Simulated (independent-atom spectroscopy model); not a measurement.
# X-ray reflectivity of ZnSe / MgO

Simulated: specular X-ray reflectivity by Parratt recursion with Névot-Croce roughness and Henke factors; no beam divergence or background; θ is the grazing angle of incidence, not 2θ. Photon energy 8047.8 eV; layers from the top.

```tsv
layer	density (g/cm³)	thickness (nm)	roughness of its top (nm)
ZnSe	5	7.33	0.96
MgO	3.58	substrate	0.18
```

(θ (°), log₁₀ R): (0.100, -0.01), (0.150, -0.02), (0.200, -0.02), (0.250, -0.04), (0.300, -0.56), (0.350, -0.97), (0.400, -1.30), (0.450, -1.63), (0.500, -1.95), (0.550, -2.29), (0.600, -2.64), (0.650, -2.97), (0.700, -3.20), (0.750, -3.30), (0.800, -3.34), (0.850, -3.39), (0.900, -3.47), (0.950, -3.59), (1.000, -3.76), (1.050, -3.98), (1.100, -4.27), (1.150, -4.65), (1.200, -5.17), (1.250, -5.77), (1.300, -5.62), (1.350, -5.30), (1.400, -5.14), (1.450, -5.09), (1.500, -5.12), (1.550, -5.21), (1.600, -5.36), (1.650, -5.56), (1.700, -5.81), (1.750, -6.08), (1.800, -6.29), (1.850, -6.34), (1.900, -6.27), (1.950, -6.20), (2.000, -6.16), (2.050, -6.16), (2.100, -6.20), (2.150, -6.25), (2.200, -6.33), (2.250, -6.40), (2.300, -6.48), (2.350, -6.54), (2.400, -6.59), (2.450, -6.63), (2.500, -6.66), (2.550, -6.70)

The reflectivity stays below one half from 0.3° on. Away from its ends the grid shows 2 minima deeper than 0.02 in log₁₀ R, and log₁₀ R is -6.7 at 2.55°.
